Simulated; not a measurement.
Input and command of a plane-wave DFT calculation:

```yaml
crystal:
  lattice:
    - [2.9144493666, 0.0, 0.0]
    - [0.0, 2.9144493666, 0.0]
    - [0.0, 0.0, 2.9144493666]
  atoms:
    - { symbol: Bi, position: [0.5, 0.5, 0.5] }
    - { symbol: Co, position: [0.0, 0.0, 0.0], spin: 3.0 }
basis:
  ecutwfc: 420
kpoints:
  mp_grid: { grid: [6, 6, 6] }
hamiltonian:
  xc: pbesol
scf:
  occupations: { method: gaussian, width: 0.1 }
  lower_state_search: "off"
output:
  forces: true
  stress: true
  eigenvalues: true
  populations: true
magnetization:
  spin_polarized: true
```

```bash
dft run input.yaml --threads 1 --pin off --max-ram 2560MiB --backend cpu --events-out ev --progress --plain --runs-dir out
```

Processor: Arm Neoverse V1, 1 thread, on a host shared with other jobs.

Estimate time, memory and problem size.

About 2.9 s on 1 thread of Arm Neoverse V1 (shared host), peak memory 0.28 GiB. It solves 22 bands at 20 k points (the mesh reduced by symmetry) with about 461 plane waves, in 15 SCF iterations.
